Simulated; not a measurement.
## Property card for two-dimensional Ti$_{3}$C$_{2}$S$_{2}$

Ti₃C₂S₂:
```
CELL_PARAMETERS angstrom
      3.14853     0.00000     0.00000
     -1.57427     2.72671     0.00000
      0.00000     0.00000    42.00000
ATOMIC_POSITIONS crystal
  S  0.00000 0.00000 0.40417
  Ti 0.33333 0.66667 0.44170
  C  0.66667 0.33333 0.47015
  Ti 0.00000 0.00000 0.50000
  C  0.33333 0.66667 0.52985
  Ti 0.66667 0.33333 0.55830
  S  0.00000 0.00000 0.59583
```
Free-standing layer in the xy plane with vacuum along z and no interaction between images.

Method: DFT-PBE with PAW potentials. Lattice and atoms are relaxed at this level; other levels are named.

### Structure

```json
{
  "In-plane lattice": "a = 3.149 Å",
  "distance_between_the_outermost_nuclei": "8.05 Å"
}
```

### Electronic structure

```json
{
 "electronic_character": "metallic",
 "work_function": "6.24 eV"
}
```

### Phonons

```json
{
 "highest_zone_centre_frequency": "19.30 THz",
 "Dynamical stability at Γ": "no clearly imaginary mode"
}
```

Space group P-3m1 (M3X2T2 MXene-type). The layer was typed in or built on a layer type; whether it exists free-standing was not checked. The PBE relaxation kept the symmetry of its start. No spin polarisation was allowed. As this level gives no gap, phonon frequencies hold no LO–TO term and depend on the k-mesh and smearing (Fermi–Dirac, 0.1 eV here).

Potentials: the later of the program's two PAW sets.
